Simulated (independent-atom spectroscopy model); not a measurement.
Simulated survey. Each area is atoms × Dirac-Hartree-Slater cross section × dipole angular factor (unpolarised light) × TPP-2M mean free path, with flat transmission and tabulated elemental binding energies, so there are no chemical shifts. The TPP-2M gap parameter is set to 0, which shortens the paths if the solid is an insulator. At this photon energy non-dipole terms are ignored and TPP-2M is extrapolated. Listed are full shells bound by more than 14 eV, with kinetic energy above 150 eV and area above 1 % of the strongest (a doublet is listed only if both partners pass the cuts on binding and kinetic energy, and then whole if its stronger partner passes 1 %); Auger lines and the 2s levels of N, O and F are left out, and shallow levels are bands in real solids. Conditions: photon energy 9251.7 eV, 60° between source and analyser; density 11.741 g/cm³.

Task: Which composition gives this spectrum?

```tsv
binding energy (eV)	relative intensity
32.7	2.1
42.2	1.3
58.9	1.6
59.9	0.84
69.7	1.5
101.0	4.4
120.8	1.7
124.9	0.96
180.1	3.4
226.4	7.4
237.9	5.7
400.9	14.4
463.4	8.5
563.4	8.2
778.1	11.2
793.2	6.1
925.1	28.1
1217.0	11.6
1248.1	6.4
1414.6	20.0
1735.0	32.7
1793.0	24.8
2194.0	53.9
2469.0	30.3
2708.0	25.3
7709.0	100.0
```

In this model the signal per atom, relative to the largest, is 1.00 for the peak at 2194.0, 0.696 for the peak at 7709.0, 0.318 for the peak at 1414.6.

A. Ta₆Co₁₆Ge₇
B. Ta₁₂Co₁₇Ge₁₄
C. Ta₂Co₃Ge
D. TaCoGe

Result: A. Assignments: 32.7 Ta 5p3/2, 42.2 Ta 5p1/2, 58.9 Co 3p3/2, 59.9 Co 3p1/2, 69.7 Ta 5s, 101.0 Co 3s, 120.8 Ge 3p3/2, 124.9 Ge 3p1/2, 180.1 Ge 3s, 226.4 Ta 4d5/2, 237.9 Ta 4d3/2, 400.9 Ta 4p3/2, 463.4 Ta 4p1/2, 563.4 Ta 4s, 778.1 Co 2p3/2, 793.2 Co 2p1/2, 925.1 Co 2s, 1217.0 Ge 2p3/2, 1248.1 Ge 2p1/2, 1414.6 Ge 2s, 1735.0 Ta 3d5/2, 1793.0 Ta 3d3/2, 2194.0 Ta 3p3/2, 2469.0 Ta 3p1/2, 2708.0 Ta 3s, 7709.0 Co 1s. Intensity over signal per atom gives Ta 53.9/1.00 ≈ 54, Co 100.0/0.696 ≈ 140, Ge 20.0/0.318 ≈ 63, in the ratio 6 : 16 : 7.
